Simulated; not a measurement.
Consider the following.

Relaxed Bi (A7 type, space group R-3m):

```yaml
crystal:
  lattice:
    - [2.26661, 1.30863, 3.88456]
    - [-2.26661, 1.30863, 3.88456]
    - [0.00000, -2.61726, 3.88456]
  atoms:
    - { symbol: Bi, position: [0.23718, 0.23718, 0.23718] }
    - { symbol: Bi, position: [0.76282, 0.76282, 0.76282] }
```

Scan: atom 1 (Bi, nearest neighbour Bi at 3.091 Å; its periodic images, 4.5 Å or more away, move with it) is displaced along Cartesian [111], direction (0.577, 0.577, 0.577) in Cartesian axes, by s. The other atoms stay.

All values below come from PBE-D3(BJ) (plane waves to 420 eV, PAW, scalar-relativistic). k mesh 10×10×10 (Γ-centred), Fermi-Dirac smearing 0.05 eV. The energy includes the smearing's −TS. With partly filled bands, energies and forces of such displacements shift with the k mesh and the smearing. Bi was relaxed with its symmetry unable to fall. Spin-orbit coupling is left out, though Bi is heavy. ΔE is measured from the undisplaced structure.

The scan covers s from -0.620 to 0.620 Å in 11 points.

Task: Is the energy the same for displacements of ±0.620 Å, and if not, which side lies higher?

Result: Not even: the negative side lies higher at ±0.620 Å. With its periodic images moving along, the atom's site symmetry in this cell is 3m.

Task: What force acts on the atom along the line at s = -0.620 Å?

Result: 3.84 eV/Å.

Task: What is the energy change at s = 0.620 Å?

Result: 165 meV/cell.

Task: What is the force constant k = d²E/ds² of this move at s = 0?

Result: 2.31 eV/Å².

(For displaced atoms, the force is minus the slope of the energy, and its curvature is a force constant, which sets phonon frequencies.)
